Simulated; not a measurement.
This run works on a generated trial structure, not on a known crystal.

Input and command of a plane-wave DFT calculation:

```yaml
crystal:
  lattice:
    - [4.5858447783, 0.0, 0.0]
    - [-2.2929223892, 3.9714580759, 0.0]
    - [0.0, 0.0, 8.263147459]
  atoms:
    - { symbol: Mg, position: [0.3333333333, 0.6666666667, 0.4219646299] }
    - { symbol: Mg, position: [0.6666666667, 0.3333333333, 0.9219646299] }
    - { symbol: Mg, position: [0.6666666667, 0.3333333333, 0.5780353701] }
    - { symbol: Mg, position: [0.3333333333, 0.6666666667, 0.0780353701] }
    - { symbol: Mg, position: [0.0, 0.0, 0.25] }
    - { symbol: Mg, position: [0.0, 0.0, 0.75] }
    - { symbol: Ir, position: [0.3333333333, 0.6666666667, 0.75] }
    - { symbol: Ir, position: [0.6666666667, 0.3333333333, 0.25] }
basis:
  ecutwfc: 500
kpoints:
  mp_grid: { grid: [12, 12, 4] }
  band_path:
    path:
      - [[0.0, 0.0, 0.0], [0.5, 0.0, 0.0], [0.33333333, 0.33333333, 0.0], [0.0, 0.0, 0.0], [0.0, 0.0, 0.5], [0.5, 0.0, 0.5], [0.33333333, 0.33333333, 0.5], [0.0, 0.0, 0.5]]
      - [[0.5, 0.0, 0.5], [0.5, 0.0, 0.0]]
      - [[0.33333333, 0.33333333, 0.5], [0.33333333, 0.33333333, 0.0]]
    npoints: 14
hamiltonian:
  xc: r2scan
scf:
  occupations: { method: gaussian, width: 0.1 }
  n_extra_bands: 20
output:
  forces: true
  stress: true
  eigenvalues: true
  populations: true
  dos: { projected: true, de: 0.02, nscf_kmesh: { grid: [15, 15, 5] } }
  bader: true
  write_density: true
  write_potential: true
  elf: true
  volumetric_format: npy
```

```bash
dft run input.yaml --threads 1 --pin off --max-ram 2560MiB --backend cpu --events-out ev --progress --plain --runs-dir out
```

Processor: Arm Neoverse V2, 1 thread, on a host shared with other jobs.

Question: Estimate time, memory and problem size.

Answer: About 4.1 min, peak memory 1.3 GiB. It solves 67 bands at 57 k points (after reduction by symmetry) with about 3865 plane waves, in 9 SCF iterations.
